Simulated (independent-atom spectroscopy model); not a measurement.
P₂S₅: calculated X-ray and electron spectroscopy data

Density 1.922 g/cm³ (from a DFT-relaxed cell); formula mass 222 g/mol; mass fractions P 27.9 %, S 72.1 %.

**Core-loss edges.** Calculated core-loss signals from Born partial cross sections, each subshell integrated from its own tabulated edge; fine structure, white lines and giant resonances are missing. The tabulated P 2p energy lies about 5 eV above that of elemental phosphorus, near the values of phosphates. Listed are K, p, d and f edges from 35 to 3200 eV; where a pair is split by more than 0.35 of the window only the lower edge is given, and overlap of windows is ignored.

Conditions: 200 keV beam, collection semi-angle 20 mrad, window 100 eV.

```csv
edge (eV),assignment,relative intensity,cross section (b)
135,"P L2,3",53.3,67400
162,"S L2,3",100.0,50500
2146,P K,0.050,62.6
2472,S K,0.083,42.1
```

**Photoelectron survey.** Simulated survey. Each area is atoms × Dirac-Hartree-Slater cross section × dipole angular factor (unpolarised light) × TPP-2M mean free path, with flat transmission and tabulated elemental binding energies, so there are no chemical shifts. The TPP-2M gap parameter is set to 0, which shortens the paths if the solid is an insulator. The tabulated P 2p energy lies about 5 eV above that of elemental phosphorus, near the values of phosphates. At this photon energy non-dipole terms are ignored and TPP-2M is extrapolated. Listed are full shells bound by more than 14 eV, with kinetic energy above 150 eV and area above 1 % of the strongest (a doublet is listed only if both partners pass the cuts on binding and kinetic energy, and then whole if its stronger partner passes 1 %); Auger lines and the 2s levels of N, O and F are left out, and shallow levels are bands in real solids.

Conditions: photon energy 9251.7 eV, 54.7° between source and analyser.

```
binding energy (eV)  assignment  relative intensity
              162.5     S 2p3/2                 1.1
              163.6     S 2p1/2                0.60
              189.3        P 2s                 2.6
              230.9        S 2s                 8.6
             2145.5        P 1s                32.5
             2472.0        S 1s               100.0
```

**Electron mean free paths.** Calculated: TPP-2M for λ, Dirac partial waves of free atoms for elastic scattering, and the effective attenuation length L = λ(1 − 0.738 ω), ω being the single-scattering albedo. The TPP-2M gap parameter is set to 0, which shortens the paths if the solid is an insulator. Both formulas are extrapolated above 2 keV.

TPP-2M valence count per formula unit: 40; free-electron plasmon energy 16.9 eV.

```csv
energy (eV),inelastic λ (nm),elastic (nm),transport (nm),albedo,attenuation length (nm)
162,0.682,0.661,1.73,0.283,0.540
200,0.772,0.744,2.12,0.266,0.620
300,1.00,0.926,3.41,0.227,0.834
500,1.44,1.24,6.58,0.179,1.25
1000,2.43,1.92,17.5,0.122,2.21
1580,3.50,2.63,34.6,0.092,3.27
5000,9.09,6.31,220,0.040,8.82
10000,16.4,11.3,721,0.022,16.2
```

**X-ray optical constants.** Computed refractive index n = 1 − δ + iβ (Henke tables, independent atoms, no near-edge structure). The attenuation length counts photoabsorption alone, and no critical angle is given where β exceeds 0.3 δ.

| hν (eV) | δ | β | attenuation length (μm) | critical angle (°) |
| --- | --- | --- | --- | --- |
| 91.84 | 1.309e-02 | 2.979e-03 | 0.361 | 9.27 |
| 183.3 | 2.558e-03 | 7.454e-03 | 0.0722 | – |
| 319 | 2.977e-03 | 2.092e-03 | 0.148 | – |
| 325 | 2.907e-03 | 1.982e-03 | 0.153 | – |
| 1530 | 1.553e-04 | 9.367e-06 | 6.88 | 1.01 |
| 1740 | 1.178e-04 | 5.863e-06 | 9.67 | 0.879 |
| 2293.2 | 6.281e-05 | 6.840e-06 | 6.29 | 0.642 |
| 2420 | 5.334e-05 | 5.644e-06 | 7.22 | 0.592 |
| 6930.3 | 8.414e-06 | 3.577e-07 | 39.8 | 0.235 |
| 12398.4 | 2.601e-06 | 3.721e-08 | 214 | 0.131 |
| 17479.3 | 1.302e-06 | 9.543e-09 | 592 | 0.0925 |

The total electron density is 0.573 per Å³.
